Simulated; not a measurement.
Before relaxation, O over the place (2/4, 1/4) of the surface cell, its height relaxed (LaP, Fm-3m (No. 225)):

```
CELL_PARAMETERS angstrom
4.28032 0.00000 0.00000
-2.14016 3.70687 0.00000
0.00000 0.00000 27.73717
ATOMIC_POSITIONS crystal
La 0.33333 0.66667 0.30645
P 0.66667 0.33333 0.36945
La 0.00000 0.00000 0.43245
P 0.33333 0.66667 0.48944
La 0.66667 0.33333 0.55674
P 0.00000 0.00000 0.60749
O 0.50000 0.25000 0.65292
```

Computed with an electronic-structure code, DFT PBE, scalar-relativistic, plane waves, PAW. Plane waves to 420 eV, a k mesh through Γ of 9×9×1 on the computed 7-atom cell and Gaussian smearing (0.10 eV); no spin polarisation. A dipole correction removes the field between periodic images along c.

Atoms 1, 2, 3, 4, 5, 6 (counted from 1) are held. Atom 7 may move along c only. The cell is fixed. Force threshold 0.02 eV/Å.

Q: Where does it end?

A: The energy falls by 1.694 eV in 7 steps, to:

```xyz
7
Lattice="4.2803 0.0000 0.0000 -2.1402 3.7069 0.0000 0.0000 0.0000 27.7372" Properties=species:S:1:pos:R:3 pbc="T T T"
La    0.0000    2.4712    8.5000
P     2.1402    1.2356   10.2474
La    0.0000    0.0000   11.9949
P     0.0000    2.4712   13.5756
La    2.1402    1.2356   15.4424
P     0.0000    0.0000   16.8501
O     1.6051    0.9267   17.4650
```

Spin-orbit coupling is left out, which matters for the bands of heavy elements.

Wall-clock times: PBE cell relaxation (2 atoms), 7.6 s; PBE relaxation (7 atoms), 3.1 min. They ran on 2 threads of Arm Neoverse V1. Launch command: `dft run input.yaml --threads 2 --pin off --max-ram 5632MiB --backend cpu --events-out ev --progress --plain --runs-dir out`. Each time covers all that its run computed. The hosts were shared with other jobs. The program was a development build.
